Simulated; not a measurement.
KNbO3:
```cif
data_KNbO3
_chemical_formula_sum 'Nb1 K1 O3'
_space_group_name_H-M_alt 'P4mm'
_space_group_IT_number 99
_space_group_name_Hall 'P 4 -2'
_cell_length_a 3.97535
_cell_length_b 3.97535
_cell_length_c 4.10736
_cell_angle_alpha 90.000
_cell_angle_beta 90.000
_cell_angle_gamma 90.000
loop_
_atom_site_label
_atom_site_type_symbol
_atom_site_symmetry_multiplicity
_atom_site_Wyckoff_symbol
_atom_site_fract_x
_atom_site_fract_y
_atom_site_fract_z
_atom_site_occupancy
Nb1 Nb 1 b 0.50000 0.50000 0.45237 1
K1 K 1 a 0.00000 0.00000 0.93524 1
O1 O 1 b 0.50000 0.50000 0.90161 1
O2 O 2 c 0.00000 0.50000 0.40839 1
```

Relaxed with r²SCAN.

Problem. Give the optical modes at the zone centre with their infrared activity from DFPT, r²SCAN (plane waves, PAW).

Solution. Transverse frequencies, without the LO–TO term; a row sums one degenerate level.

| ω (cm⁻¹) | degeneracy | IR ((D/Å)²/amu) | activity | symmetry |
|---|---|---|---|---|
| 124i | 2 | 143.14 | IR | E |
| 185 | 1 | 1.22 | IR | A1 |
| 189 | 2 | 4.82 | IR | E |
| 275 | 1 | 0.00 | IR-inactive | B1 |
| 277 | 2 | 1.80 | IR | E |
| 321 | 1 | 20.92 | IR | A1 |
| 494 | 2 | 38.40 | IR | E |
| 618 | 1 | 31.48 | IR | A1 |

Problem. How high does the top mode go among those that the LO–TO term moves?

Solution. 798 cm⁻¹ for q along x, 798 cm⁻¹ for q along y, 839 cm⁻¹ for q along z.

This is a known high-temperature phase of the composition, computed here at zero pressure and temperature. The cell was relaxed with r²SCAN under the symmetry of its start. At this level the phase is dynamically unstable (imaginary phonons). The run is not spin-polarised.

Potentials: the later of the program's two PAW sets.
